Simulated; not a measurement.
LaSi2:
```cif
data_La2Si4
_chemical_formula_sum 'La2 Si4'
_space_group_name_H-M_alt 'P 1'
_space_group_IT_number 1
_cell_length_a 7.57625
_cell_length_b 7.57625
_cell_length_c 7.57625
_cell_angle_alpha 146.698
_cell_angle_beta 146.698
_cell_angle_gamma 47.811
loop_
_space_group_symop_operation_xyz
  'x, y, z'
loop_
_atom_site_label
_atom_site_type_symbol
_atom_site_fract_x
_atom_site_fract_y
_atom_site_fract_z
_atom_site_occupancy
La1 La 0.50000 0.50000 0.00000 1
La2 La 0.25000 0.75000 0.50000 1
Si1 Si 0.83501 0.33501 0.50000 1
Si2 Si 0.08501 0.08501 0.00000 1
Si3 Si 0.91499 0.91499 0.00000 1
Si4 Si 0.66499 0.16499 0.50000 1
```

Relaxed with PBE.

Question: Which orbitals make up the states near the Fermi level in PBE in a plane-wave PAW code?

Answer: Within 0.5 eV of the Fermi level: La 5d 35 %, Si 3p 31 %, La 4f 14 %, Si 3s 13 %, outside the projected shells 5 %. Projections are on Löwdin-orthogonalised atomic valence shells; empty p or d shells of many metals are not among them.

Question: Tabulate the density of states.

Answer: States/eV per cell of 6 atoms, in 0.25 eV bins, energy from the Fermi level.

```tsv
E (eV)	total	La 4f	Si 3p	La 5d
-7.85	1.86	0.01	0.62	0.24
-7.60	1.41	0.01	0.49	0.17
-7.35	0.89	0.01	0.32	0.11
-7.10	0.74	0.01	0.28	0.08
-6.85	0.76	0.01	0.31	0.08
-6.60	0.77	0.01	0.33	0.07
-6.35	0.82	0.01	0.38	0.07
-6.10	0.95	0.01	0.46	0.07
-5.85	1.42	0.02	0.76	0.11
-5.60	1.96	0.02	1.12	0.16
-5.35	0.88	0.01	0.48	0.09
-5.10	0.45	0.00	0.25	0.05
-4.85	0.30	0.00	0.17	0.04
-4.60	0.75	0.01	0.54	0.09
-4.35	2.65	0.02	2.01	0.30
-4.10	4.59	0.04	3.62	0.54
-3.85	5.11	0.05	4.05	0.61
-3.60	2.05	0.03	1.61	0.24
-3.35	1.67	0.02	1.14	0.28
-3.10	3.23	0.03	2.11	0.59
-2.85	2.35	0.03	1.60	0.42
-2.60	2.28	0.03	1.56	0.47
-2.35	3.01	0.05	1.84	0.89
-2.10	6.39	0.08	3.75	2.06
-1.85	6.69	0.10	3.60	2.47
-1.60	3.34	0.10	1.48	1.51
-1.35	1.81	0.08	0.78	0.80
-1.10	1.53	0.09	0.60	0.59
-0.85	1.73	0.11	0.63	0.64
-0.60	1.99	0.15	0.64	0.81
-0.35	2.51	0.25	0.86	0.94
-0.10	3.16	0.38	1.02	1.08
0.15	3.05	0.44	0.92	1.04
0.40	3.26	0.60	0.94	1.10
0.65	3.96	0.92	1.01	1.31
0.90	5.48	1.64	1.21	1.66
1.15	5.07	1.91	0.98	1.44
1.40	6.03	2.80	0.79	1.68
1.65	9.55	6.14	0.74	1.74
1.90	14.82	12.08	0.57	1.29
```

Space group I4_1/amd. The first step of the workflow began from a Materials Project structure, measured or hypothetical; the Crystallography Open Database files this formula in space group No. 141, but the cells were not matched. Its standing as an ambient phase is unchecked. The cell was relaxed with PBE under the symmetry of its start; its stability against distortions is not shown here. Spin–orbit coupling is left out wherever it is not named.

Potentials: the later of the program's two PAW sets.
